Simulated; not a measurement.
CuCl:
```yaml
crystal:
  lattice:
    - [0.00000, 2.60388, 2.60388]
    - [2.60388, 0.00000, 2.60388]
    - [2.60388, 2.60388, 0.00000]
  atoms:
    - { symbol: Cu, position: [0.00000, 0.00000, 0.00000] }
    - { symbol: Cl, position: [0.75000, 0.75000, 0.75000] }
```

Cartesian axes are those of the cell as given.

Q: Give the high-frequency dielectric tensor and the Born effective charge tensors of the independent atoms from DFPT, the unnamed program at the LDA level (PAW).

A: 
ε∞:
```
5.62  0.00  0.00
0.00  5.62  0.00
0.00  0.00  5.62
```
Z* of atom 1 (Cu), rows: field, columns: displacement, in e:
```
1.01  0.00  0.00
0.00  1.01  0.00
0.00  0.00  1.01
```
Z* of atom 2 (Cl), rows: field, columns: displacement, in e:
```
-1.01   0.00   0.00
 0.00  -1.01   0.00
 0.00   0.00  -1.01
```

Space group F-43m (zinc blende). The LDA relaxation kept the symmetry of its start; phonons on a q-mesh show no instability. The run is not spin-polarised.

Potentials: the later of the program's two PAW sets.
